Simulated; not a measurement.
Starting cell, BaGaSnH (space group P3m1):

```xyz
4
Lattice="4.5441 0.0000 0.0000 -2.2721 3.9353 0.0000 0.0000 0.0000 5.3212" Properties=species:S:1:pos:R:3 pbc="T T T"
Ba     0.0000     2.6236     5.3021
Ga     0.0000     0.0000     2.2083
Sn     2.2721     1.3118     2.8703
H      0.0000     0.0000     0.4943
```

In this cell atom 1 (Ba, nearest neighbour H at 2.673 Å; its periodic images, 4.5 Å or more away, move with it) is moved by s along Cartesian x, unit vector (1.000, 0.000, 0.000); all other atoms and the cell stay fixed.

Level of theory: r2SCAN+rVV10 (plane waves to 500 eV, PAW, scalar-relativistic). k mesh 7×7×5 (Γ-centred), Fermi-Dirac smearing 0.05 eV. E stands for the smeared free energy. BaGaSnH was relaxed with its symmetry unable to fall. The zero of ΔE is the undisplaced structure.

The scan covers s from -0.270 to 0.270 Å in 11 points.

**Question.** Is the energy the same for equal positive and negative displacements?

**Answer.** Even: the same for both signs. With its periodic images moving along, the atom's site symmetry in this cell is 3m..

**Question.** What is the force constant k = d²E/ds² of this move at s = 0?

**Answer.** 3.28 eV/Å².

(For displaced atoms, the force is minus the slope of the energy, and its curvature is a force constant, which sets phonon frequencies.)
